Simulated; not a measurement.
MgAl$_{2}$O$_{4}$ (spinel), relaxed with PBE (plane waves, PAW): a = 8.1679 Å, b = 8.1679 Å, c = 8.1679 Å, α = 90.00°, β = 90.00°, γ = 90.00°.

- gap (eV) = 5.13
- ΔH_f (eV/atom) = -2.94
- B₀ by P(V) fit (GPa) = 181
- electron conductivity mass (mₑ) = 0.37

**Question.** The same phase is relaxed and computed with PBEsol in the same code. What are the cell and these values now?

**Answer.** a = 8.1051 Å, b = 8.1051 Å, c = 8.1051 Å, α = 90.00°, β = 90.00°, γ = 90.00°.

- gap (eV) = 5.21
- ΔH_f (eV/atom) = -3.00
- B₀ by P(V) fit (GPa) = 190
- electron conductivity mass (mₑ) = 0.37

All cells were relaxed under the symmetry of their starts (and spin orders); stability against distortions was not tested throughout.

Potentials: the earlier of the program's two PAW sets. The files were generated under PBE; for other functionals the program regenerates the frozen cores, and for LDA and PBEsol the local potential too.

The program is a plane-wave DFT code.

Formation energies count from the lowest solids of the elements computed at the same level, not from gases.
